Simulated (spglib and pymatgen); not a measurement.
```
ZrO2
1.0
    5.28340     0.00000     0.00000
    0.00000     5.07467     0.00000
    0.00000     0.00000     5.10111
Zr O
4 8
Cartesian
  0.15993   3.72247   3.82104
  5.12347   1.35220   1.27048
  2.48177   3.72247   1.27048
  2.80163   1.35220   3.82104
  1.21455   2.35109   2.55484
  4.06885   2.72358   0.00428
  1.42715   2.35109   0.00428
  3.85625   2.72358   2.55484
  1.92860   4.73284   3.09183
  3.35480   0.34183   0.54128
  0.71310   4.73284   0.54128
  4.57030   0.34183   3.09183
```

Give the reciprocal lattice vectors (with 2π) and the volume of the Brillouin zone.

rows in 1/Å:
```
1.1892  0.0000  0.0000
0.0000  1.2381  0.0000
0.0000  0.0000  1.2317
```

Zone volume 1.814 Å⁻³.

How many irreducible k-points remain of a Γ-centred 6×8×8 mesh, with time reversal?

100 of 384.

The structure is the DFT-relaxed one (GGA, GGA+U or r2SCAN) of Materials Project entry mp-556605. Worked out with spglib and pymatgen to 0.01 Å.
